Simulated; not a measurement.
PbI2 in space group P3m1 (No. 156; Pearson symbol hP15) at seven volumes, the unnamed program at the LDA level (PAW), shape and atoms relaxed at each. One row is withheld.

```json
[
 {"V (Å³/atom)": "35.649", "P (GPa)": "2.25"},
 {"V (Å³/atom)": "36.824", "P (GPa)": "?"},
 {"V (Å³/atom)": "38.000", "P (GPa)": "0.58"},
 {"V (Å³/atom)": "39.175", "P (GPa)": "0.00"},
 {"V (Å³/atom)": "40.350", "P (GPa)": "-0.43"},
 {"V (Å³/atom)": "41.525", "P (GPa)": "-0.70"},
 {"V (Å³/atom)": "42.701", "P (GPa)": "-0.84"}
]
```

Problem. Fit the shown pressures and predict the withheld one.

Solution. P = (3/2)B₀(x^(7/2) − x^(5/2))[1 + (3/4)(B′ − 4)(x − 1)] with x = (V₀/V)^(2/3). Least squares on the six rows gives V₀ = 39.172 Å³/atom, B₀ = 15.6 GPa, B′ = 9.61. At V = 36.824, x = 1.0421 and P = 1.28 GPa. The run itself gave 1.32 GPa.

The workflow started from a Materials Project entry (that database holds measured and hypothetical structures alike); the Crystallography Open Database files this formula in space group No. 156, but the cells were not matched. It is not the phase usual at ambient conditions (space group No. 164). The cell was relaxed with LDA under the symmetry of its start; whether a distortion lowers the energy is not shown. A crystal of weakly bound layers computed without a dispersion correction: the cell and the soft elastic constants depend strongly on that. Spin–orbit coupling is left out wherever it is not named.

Potentials: the later of the program's two PAW sets.
